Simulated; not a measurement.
V2GeC:
```cif
data_C2Ge2V4
_chemical_formula_sum 'V4 Ge2 C2'
_space_group_name_H-M_alt 'P 1'
_space_group_IT_number 1
_cell_length_a 3.00204
_cell_length_b 3.00204
_cell_length_c 12.02460
_cell_angle_alpha 90.000
_cell_angle_beta 90.000
_cell_angle_gamma 120.000
loop_
_space_group_symop_operation_xyz
  'x, y, z'
loop_
_atom_site_label
_atom_site_type_symbol
_atom_site_fract_x
_atom_site_fract_y
_atom_site_fract_z
_atom_site_occupancy
V1 V 0.66667 0.33333 0.58869 1
V2 V 0.33333 0.66667 0.41131 1
V3 V 0.33333 0.66667 0.08869 1
V4 V 0.66667 0.33333 0.91131 1
Ge1 Ge 0.66667 0.33333 0.25000 1
Ge2 Ge 0.33333 0.66667 0.75000 1
C1 C 0.00000 0.00000 0.50000 1
C2 C 0.00000 0.00000 0.00000 1
```

Relaxed with r²SCAN.

Tabulate the valence density and the electron localisation function along the shortest V–Ge contact (2.60 Å), r²SCAN (plane waves, PAW).



| distance from V (Å) | density (e/Å³) | ELF |
|---|---|---|
| 0.26 | 12.78 | 0.74 |
| 0.39 | 9.03 | 0.76 |
| 0.52 | 5.44 | 0.73 |
| 0.65 | 2.79 | 0.62 |
| 0.78 | 1.25 | 0.40 |
| 0.91 | 0.59 | 0.20 |
| 1.04 | 0.38 | 0.16 |
| 1.17 | 0.32 | 0.25 |
| 1.30 | 0.33 | 0.43 |
| 1.43 | 0.37 | 0.55 |
| 1.56 | 0.44 | 0.53 |
| 1.69 | 0.57 | 0.47 |
| 1.82 | 0.85 | 0.40 |
| 1.95 | 1.58 | 0.28 |
| 2.08 | 3.87 | 0.14 |
| 2.21 | 10.78 | 0.04 |
| 2.34 | 26.02 | 0.01 |

The density is the valence pseudo-density with augmentation charge, so density and ELF within about 1 Å of a nucleus are not all-electron values.

Space group P6_3/mmc. The first step of the workflow began from a Materials Project structure, measured or hypothetical; the Crystallography Open Database copy checked does not list it. Its standing as an ambient phase is unchecked. The cell was relaxed with r²SCAN under the symmetry of its start; of distortions, only those at the zone centre were tested. No spin polarisation was allowed.

Potentials: the later of the program's two PAW sets.
